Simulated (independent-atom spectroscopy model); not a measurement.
**X-ray fluorescence of SrH₂Br₂O**

Material: SrH₂Br₂O, density 3.752 g/cm³ (from a DFT-relaxed cell). Simulated primary fluorescence of a thick homogeneous sample (Sherman equation, xraylib cascade cross sections); no secondary enhancement or detector response. Only a fixed set of main lines is modelled (Kα, Kβ; from Sc Lℓ, Lη, Lα, Lβ1-4,6,15, Lγ1-3; from Gd Mα and Mβ, which are rough), and Siegbahn partners within 80 eV are merged at their weighted mean. Lines under 1 keV or 0.3 % are left out.

Conditions: 12 keV photons, incidence 90°, take-off 30° from the surface.

```
energy (keV)  assignment  relative intensity  depth (μm)
       1.293       Br Lℓ                 3.1        0.81
       1.339       Br Lη                 1.4        0.88
       1.481    Br Lα1,2               100.0         1.1
       1.523      Br Lβ6                0.54         1.2
       1.526      Br Lβ1                51.6         1.2
       1.582       Sr Lℓ                 1.6        0.48
       1.598    Br Lβ3,4                 5.1        0.38
       1.649       Sr Lη                0.56        0.40
       1.777    Br Lγ2,3                0.46        0.48
       1.806    Sr Lα1,2                37.2        0.45
       1.872      Sr Lβ1                19.5        0.49
       1.943    Sr Lβ3,4                 4.9        0.42
       2.196    Sr Lγ2,3                0.76        0.51
```

The depth is the 1/e sampling depth of each line in this geometry.

**Question.** How do the shares of the listed intensity compare with the atomic fractions?

**Answer.** Br: 71.5 % of the intensity, 33.3 % of the atoms; Sr: 28.5 % of the intensity, 16.7 % of the atoms. Excitation, fluorescence yield and absorption in the matrix differ from line to line. No peak is listed for H, O (not excited, outside the range or under the cut).
